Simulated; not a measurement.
Values for one crystal, relaxed and computed with PBE in a plane-wave PAW code; other levels are named.

| Item | Result |
|---|---|
| Volume per atom | 14.11 Å³ |
| Band gap | 0.97 eV (indirect) |
| Electron effective mass | 2.6, 3.4, 8.8 mₑ (principal values) |
| Smallest direct gap on the standard path | 1.07 eV |
| Hole effective mass | 0.70, 3.2, 5.3 mₑ (principal values) |
| Formation energy from the elements (no fitted shifts) | -1.18 eV/atom |

Question: Pick the material that matches.
(A) BaTiO3, cubic perovskite
(B) HfO2, fluorite
(C) FeBiO3, Amm2 (Bi on 2b, Fe on 2a, O on 2b, O on 4d)
(D) CaTiO3, R3c (Ca on 6a, Ti on 6a, O on 18b)

Answer: C, FeBiO3, Amm2 (Bi on 2b, Fe on 2a, O on 2b, O on 4d)

The start of the workflow was typed in or built on a structure type; neither database checked (COD, Materials Project) lists it. It is not the phase usual at ambient conditions (space group No. 161). The PBE relaxation kept the symmetry of its start, as lowered by the spin order; its stability against distortions is not shown here. The final state is antiferromagnetic, chosen from 5 collinear starts compared on coarse meshes (ties went to the first, and starts can fall back to one state), not a proven ground state. No Hubbard U is applied. The references are the lowest solids computed at this level, not always the standard phases (solids in place of the gases). Spin–orbit coupling is left out wherever it is not named.

Potentials: the earlier of the program's two PAW sets.
